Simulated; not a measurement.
Relaxed candidate structures of NbAs:

A. I4₁md (No. 109), tI8; a = 3.439 Å, b = 3.439 Å, c = 11.593 Å, α = 90.00°, β = 90.00°, γ = 90.00°; As 4a (0.000, 0.000, 0.344); Nb 4a (0.000, 0.000, 0.926)

B. P2₁3 (No. 198), cP8, AFLOW prototype AB_cP8_198_a_a (B20, as in FeSi); a = 5.0819 Å, b = 5.0819 Å, c = 5.0819 Å, α = 90.00°, β = 90.00°, γ = 90.00°; Nb 4a (0.139, 0.139, 0.139); As 4a (0.845, 0.845, 0.845)

C. P6₃mc (No. 186), hP4, wurtzite type; a = 3.2927 Å, b = 3.2927 Å, c = 8.4256 Å, α = 90.00°, β = 90.00°, γ = 120.00°; Nb 2b (0.333, 0.667, 0.038); As 2b (0.333, 0.667, 0.337)

D. F-43m (No. 216), cF8, zinc blende type; a = b = c = 5.745 Å, α = β = γ = 90.00°; As 4c (0.250, 0.250, 0.250); Nb 4a (0.000, 0.000, 0.000)

Q: Order them by energy per atom (lowest first) at the level PBEsol (plane waves to 420 eV, PAW, scalar-relativistic).

A: A (reference), B (+0.15 eV/atom), C (+0.85 eV/atom), D (+1.11 eV/atom)

1 run with a doubtful electronic state, a coarser numerical grid, an end not at rest or a source that can't be used is left out. Each run could gain symmetry but not lose that of its start, so entries can be saddle points. All of these are generated cells (placed on structure types, drawn at random, substituted or restacked) that were not matched to a known phase here. Energies are at zero temperature and pressure, without zero-point motion. No spin polarisation in the result.
